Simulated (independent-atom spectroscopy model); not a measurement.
Calculated for a thin film: kinematic factor at the mean atomic weight, Rutherford cross section in the laboratory frame with L'Ecuyer screening, area = atoms × cross section. Energy loss, isotope splitting and nuclear resonances are left out, resolution is ideal, and atoms about as light as the ion give no peak. Conditions: 1 MeV ⁴He ions, scattering angle 170°.

Question: Which composition gives this spectrum?

| energy (keV) | relative intensity |
| --- | --- |
| 73 | 0.44 |
| 428 | 32.1 |
| 748 | 100.0 |

In this model the signal per atom, relative to the largest, is 0.00659 for the peak at 73, 0.120 for the peak at 428, 1.00 for the peak at 748.

A. Li₃MnF₇
B. LiMnF₆
C. Li₂Mn₃F₈
D. Li₂MnF₄

Answer: C. Assignments: 73 Li, 428 F, 748 Mn. Intensity over signal per atom gives Li 0.44/0.00659 ≈ 67, F 32.1/0.120 ≈ 270, Mn 100.0/1.00 ≈ 100, in the ratio 2 : 8 : 3.
